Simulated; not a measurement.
RaGe₃ (TiAl3-type structure)

Level of theory: DFT, PBE, scalar-relativistic, no spin polarisation; plane waves to 600 eV with PAW datasets, 10×10×10 k-mesh, Gaussian smearing of 0.05 eV; PAW files: the program's generated set soft_2.

```
Ra Ge
1.0
    -2.41573    2.41573    4.62106
     2.41573   -2.41573    4.62106
     2.41573    2.41573   -4.62106
Ra Ge
1 3
Direct
  0.00000 0.00000 0.00000
  0.50000 0.50000 0.00000
  0.75000 0.25000 0.50000
  0.25000 0.75000 0.50000
```

The structure was built from a prototype; whether the compound forms in it isn't claimed.

The cell has space group I4/mmm (read at 0.01 Å). In it the stress is -0.01, -0.01, 0.01, 0.00, 0.00, 0.00 GPa and the largest force component 0.000 eV/Å. Each change below starts from this cell, without further relaxation. Stress is in GPa, positive in compression, in the order xx, yy, zz, yz, xz, xy; energies are counted from the cell above and are free energies with the smearing's entropy, which match forces and stress in a metal.

Q: What happens when atom 1 (Ra) is moved by 0.08 Å along y?

A: The energy changes by 18.7 meV per cell, and the force on it along the shift is -0.469 eV/Å (−F/u = 5.86 eV/Å²). Stress: 0.03, 0.07, 0.09, 0.00, 0.00, 0.00.
```
atom  Fx (eV/Å)      Fy      Fz
 Ra1      0.000  -0.469   0.000
 Ge2      0.000   0.214   0.000
 Ge3      0.000   0.127   0.014
 Ge4      0.000   0.127  -0.014
```
In a harmonic crystal the energy would rise by −½F·u = ½ × 5.86 × 0.08² eV = 18.7 meV, which matches.

Q: What happens when atom 2 (Ge) is moved by 0.05 Å along z?

A: The energy changes by -4.3 meV per cell, and the force on it along the shift is 0.172 eV/Å (−F/u = -3.44 eV/Å²). Stress: -0.01, -0.01, 0.05, 0.00, 0.00, 0.00.
```tsv
atom	Fx (eV/Å)	Fy	Fz
Ra1	0.000	0.000	-0.082
Ge2	0.000	0.000	0.172
Ge3	0.000	0.000	-0.045
Ge4	0.000	0.000	-0.045
```

Q: What stress follows from an engineering strain of 3 % in xy, atoms carried along?

A: 0.07, 0.07, 0.00, 0.00, 0.00, -0.83 GPa; the energy changes by 8.6 meV per cell.
The change of the stress over the strain gives a clamped-atom stiffness of about 28 GPa for this component.
In a harmonic crystal the energy would rise by V(½Cε² − σ₀ε), with σ₀ the stress of the unstrained cell, = 8.4 meV, which matches.

Q: What stress follows from an engineering strain of 1 % in xy, atoms carried along?

A: 0.00, 0.00, 0.01, 0.00, 0.00, -0.29 GPa; the energy changes by 1.0 meV per cell.
The change of the stress over the strain gives a clamped-atom stiffness of about 29 GPa for this component.

For elements this heavy, spin–orbit coupling would shift levels and gaps; it isn't included here. A displaced or strained copy of the relaxed cell lay 1.1 meV/atom lower, so the structure isn't a true minimum at this level, unless the mesh, which matters in a metal, makes it so.

Cost: 5 timed runs behind this (PBE single point; inputs of 4 atoms) took 41 s to 1.7 min of wall time each (median 43 s), on 2 threads of Arm Neoverse V1. Launch command: `dft run input.yaml --threads 2 --pin off --max-ram 3072MiB --backend cpu --events-out ev --progress --plain --runs-dir out`. The hosts were shared, so the times are rough. The program was a development build.
